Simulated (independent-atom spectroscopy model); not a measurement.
## Tl₄HgI₆: calculated X-ray and electron spectroscopy data

Density 6.719 g/cm³ (from a DFT-relaxed cell); formula mass 1780 g/mol; mass fractions Tl 45.9 %, Hg 11.3 %, I 42.8 %.

**X-ray optical constants.** Computed refractive index n = 1 − δ + iβ (Henke tables, independent atoms, no near-edge structure). The attenuation length counts photoabsorption alone, and no critical angle is given where β exceeds 0.3 δ.

| hν (eV) | δ | β | attenuation length (μm) | critical angle (°) |
| --- | --- | --- | --- | --- |
| 91.84 | 2.725e-02 | 4.744e-02 | 0.0226 | – |
| 112 | 3.564e-02 | 2.543e-02 | 0.0346 | – |
| 180 | 1.006e-02 | 1.981e-03 | 0.277 | 8.13 |
| 226 | 5.133e-03 | 2.334e-03 | 0.187 | – |
| 1253.6 | 5.345e-04 | 2.368e-04 | 0.332 | – |
| 5310 | 3.688e-05 | 8.926e-06 | 2.08 | 0.492 |
| 5414.7 | 3.580e-05 | 8.334e-06 | 2.19 | 0.485 |
| 6930.3 | 2.280e-05 | 3.463e-06 | 4.11 | 0.387 |
| 17479.3 | 3.626e-06 | 3.027e-07 | 18.6 | 0.154 |

The total electron density is 1.64 per Å³.

**Electron-excited X-ray lines.** Calculated thin-foil intensities (RBEB ionisation, xraylib yields and rates) for an ideal detector. Only a fixed set of main lines is modelled (Kα, Kβ; from Sc Lℓ, Lη, Lα, Lβ1-4,6,15, Lγ1-3; from Gd Mα and Mβ, which are rough), and Siegbahn partners within 80 eV are merged at their weighted mean. Lines under 0.5 % are left out.

Conditions: 200 keV beam, spectrum up to 40 keV.

Peaks as energy (keV) (assignment, relative intensity): 2.195 (Hg Mα1,2, 24.6), 2.270 (Tl Mα1,2, 100.0), 2.281 (Hg Mβ, 13.1), 2.362 (Tl Mβ, 52.5), 3.485 (I Lℓ, 3.2), 3.780 (I Lη, 1.1), 3.936 (I Lα1,2, 85.6), 4.221 (I Lβ1, 38.5), 4.292 (I Lβ3,4, 15.8), 4.371 (I Lβ6, 0.69), 4.508 (I Lβ2,15, 12.0), 4.803 (I Lγ1, 5.5), 5.065 (I Lγ2,3, 3.4), 8.722 (Hg Lℓ, 0.81), 8.953 (Tl Lℓ, 3.3), 9.899 (Hg Lα2, 1.6), 9.989 (Hg Lα1, 14.2), 10.172 (Tl Lα2, 6.4), 10.268 (Tl Lα1, 56.5), 10.994 (Tl Lη, 0.59), 11.561 (Hg Lβ4, 0.72), 11.812 (Tl Lβ6, 0.80), 11.824 (Hg Lβ1, 5.6), 11.923 (Hg Lβ2,15, 3.0), 11.931 (Tl Lβ4, 2.8), 11.992 (Hg Lβ3, 0.82), 12.213 (Tl Lβ1, 21.9), 12.269 (Tl Lβ2,15, 12.0), 12.390 (Tl Lβ3, 3.1), 13.830 (Hg Lγ1, 1.1), 14.291 (Tl Lγ1, 4.4), 14.625 (Tl Lγ2, 0.72), 14.738 (Tl Lγ3, 0.87), 28.317 (I Kα2, 7.6), 28.612 (I Kα1, 14.1), 32.276 (I Kβ1,3, 4.1), 33.047 (I Kβ2, 0.82).

**Photoelectron survey.** Peak areas are calculated for a homogeneous solid (computed cross sections, dipole angular factors, TPP-2M paths, tabulated binding energies of the elements, no chemical shifts). The TPP-2M gap parameter is set to 0, which shortens the paths if the solid is an insulator. Listed are full shells bound by more than 14 eV, with kinetic energy above 150 eV and area above 1 % of the strongest (a doublet is listed only if both partners pass the cuts on binding and kinetic energy, and then whole if its stronger partner passes 1 %); Auger lines and the 2s levels of N, O and F are left out, and shallow levels are bands in real solids.

Conditions: photon energy 1253.6 eV, 54.7° between source and analyser.

```
binding energy (eV)  assignment  relative intensity
               48.9     I 4d5/2                19.4
               50.6     I 4d3/2                13.4
               64.5    Hg 5p3/2                 1.3
               73.5    Tl 5p3/2                 5.6
               83.1    Hg 5p1/2                0.51
               94.6    Tl 5p1/2                 2.1
               99.9    Hg 4f7/2                14.7
              104.0    Hg 4f5/2                11.5
              117.8    Tl 4f7/2                63.3
              122.2    Tl 4f5/2                49.4
              123.0        I 4p                22.4
              136.0       Tl 5s                 2.2
              186.0        I 4s                 6.1
              358.8    Hg 4d5/2                11.2
              378.2    Hg 4d3/2                 7.4
              385.0    Tl 4d5/2                45.0
              405.7    Tl 4d3/2                29.7
              576.6    Hg 4p3/2                 4.4
              609.5    Tl 4p3/2                17.3
              619.3     I 3d5/2               100.0
              630.8     I 3d3/2                67.9
              680.2    Hg 4p1/2                 1.3
              720.5    Tl 4p1/2                 4.7
              802.2       Hg 4s                 1.0
              846.2       Tl 4s                 3.9
              875.0     I 3p3/2                31.6
              931.0     I 3p1/2                13.1
             1072.0        I 3s                 6.7
```

**Photon attenuation.** Computed as the mass-weighted sum of elemental attenuation coefficients from the Elam tables.

```
hν (keV)  μ/ρ (cm²/g)  half-value layer (mm)  photo (%)  coherent (%)  incoherent (%)
       5        762.8                0.00135       99.1           0.9             0.0
      15        111.3                0.00927       97.6           2.4             0.1
      20        58.45                 0.0177       96.7           3.2             0.1
      40        17.33                 0.0595       95.3           4.2             0.6
    51.8        8.820                  0.117       93.3           5.5             1.2
      80        2.828                  0.365       87.8           8.5             3.7
     204       0.6771                   1.52       79.5           6.9            13.7
     300       0.2992                   3.45       64.6           7.6            27.8
     344       0.2328                   4.43       58.3           7.6            34.1
     511       0.1280                   8.06       39.8           6.5            53.7
```
